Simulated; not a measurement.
Input deck for the program, then the block of the output on the nuclei.

The cell is a Materials Project structure (computed, not necessarily an observed phase).

```yaml
crystal:
  lattice:
    - [3.7896559273, 2.1879588698, 6.1870261232]
    - [-3.7896559273, 2.1879588698, 6.1870261232]
    - [0.0, -4.3759177396, 6.1870261232]
  atoms:
    - { symbol: Sc, position: [0.499513, 0.499513, 0.499513] }
    - { symbol: Sb, position: [0.00074, 0.499504, 0.499504] }
    - { symbol: Sb, position: [0.499504, 0.499504, 0.00074] }
    - { symbol: Sb, position: [0.499504, 0.00074, 0.499504] }
    - { symbol: Pb, position: [0.999328, 0.999328, 0.999328] }
    - { symbol: Pb, position: [0.502359, 0.999494, 0.999494] }
    - { symbol: Pb, position: [0.999494, 0.999494, 0.502359] }
    - { symbol: Pb, position: [0.999494, 0.502359, 0.999494] }
    - { symbol: O, position: [0.835839, 0.425585, 0.425585] }
    - { symbol: O, position: [0.424432, 0.821811, 0.821811] }
    - { symbol: O, position: [0.425585, 0.425585, 0.835839] }
    - { symbol: O, position: [0.821811, 0.821811, 0.424432] }
    - { symbol: O, position: [0.821811, 0.424432, 0.821811] }
    - { symbol: O, position: [0.425585, 0.835839, 0.425585] }
    - { symbol: O, position: [0.167601, 0.571989, 0.571989] }
    - { symbol: O, position: [0.573945, 0.180223, 0.180223] }
    - { symbol: O, position: [0.571989, 0.571989, 0.167601] }
    - { symbol: O, position: [0.180223, 0.180223, 0.573945] }
    - { symbol: O, position: [0.180223, 0.573945, 0.180223] }
    - { symbol: O, position: [0.571989, 0.167601, 0.571989] }
    - { symbol: O, position: [0.124033, 0.124033, 0.124033] }
kpoints:
  mp_grid: { grid: [4, 4, 4] }
scf:
  occupations: { method: fermi_dirac, width: 0.02 }
hamiltonian:
  xc: r2scan
  pseudopotentials: { kind: paw }
output:
  forces: true
  stress: true
  populations: true
  efg:
    quadrupole_moments_barn: { Sc: -0.22, Sb: -0.543, O: -0.02558 }
    contact_densities: true
  write_density: true
  write_potential: true
  elf: true
  volumetric_format: npy
```

```sh
dft run input.yaml --threads 1 --pin off --max-ram 2560MiB --backend cpu --events-out ev --progress --plain --runs-dir out
```

Of the output, the block on the nuclei alone is shown; the set-up, the SCF iterations, energies, forces and stress are cut. One atom of each set with nearly equal values is shown.

```
--- PAW observables at the nuclei: V_zz in 10²¹ V/m², potentials from the cell's mean, atoms counted from 1 ---
  atom   1  Sc V_zz =    +0.376298   η = 0.0000   by run symmetry: allowed   C_q = -2.0017 MHz
            electrostatic potential = -2371.389196 V   contact ρ = 48503.020958 e/Å³
  atom   2  Sb V_zz =   -13.916382   η = 0.0196   by run symmetry: allowed   C_q = +182.7177 MHz
            electrostatic potential = -8409.248353 V   contact ρ = 1349095.874361 e/Å³
  atom   5  Pb V_zz =   -22.519622   η = 0.0000   by run symmetry: allowed
            electrostatic potential = -17479.930630 V   contact ρ = 16525731.312325 e/Å³
  atom   6  Pb V_zz =   -16.050171   η = 0.2694   by run symmetry: allowed
            electrostatic potential = -17480.039321 V   contact ρ = 16525730.529378 e/Å³
  atom   9  O  V_zz =    +9.388529   η = 0.0872   by run symmetry: allowed   C_q = -5.8070 MHz
            electrostatic potential = -627.018897 V   contact ρ = 2152.965661 e/Å³
  atom  10  O  V_zz =    +9.304954   η = 0.7814   by run symmetry: allowed   C_q = -5.7553 MHz
            electrostatic potential = -626.442498 V   contact ρ = 2153.069678 e/Å³
  atom  15  O  V_zz =    +9.323428   η = 0.0123   by run symmetry: allowed   C_q = -5.7667 MHz
            electrostatic potential = -627.146235 V   contact ρ = 2152.969323 e/Å³
  atom  16  O  V_zz =    +9.746984   η = 0.6004   by run symmetry: allowed   C_q = -6.0287 MHz
            electrostatic potential = -626.555541 V   contact ρ = 2152.950237 e/Å³
  atom  21  O  V_zz =    +0.253754   η = 0.0000   by run symmetry: allowed   C_q = -0.1570 MHz
            electrostatic potential = -626.095642 V   contact ρ = 2154.439867 e/Å³
```

Hardware: 1 thread of Arm Neoverse V1 (aarch64; 8 cores open to the job, memory cap 2.5 GiB, no GPU), a shared host with a load of 0.5 a core. Wall time 2.8 min, CPU time 2.8 min, peak memory 1.6 GiB.

At this cell the r2SCAN pressure is -6 GPa, so with r2SCAN the cell would shrink if it were relaxed. The entry's cell may itself be off. The largest force is 0.4 eV/Å, so the atoms aren't at the calculated equilibrium and relaxing them would move these values. Spin–orbit coupling is left out, which by the program's warning shifts gradients at and beside Pb by some per cent, and by up to a factor of two. With these PAW files V_zz is typically within 2 to 3 % of all-electron values, but misses above 10 % occur on Sb.
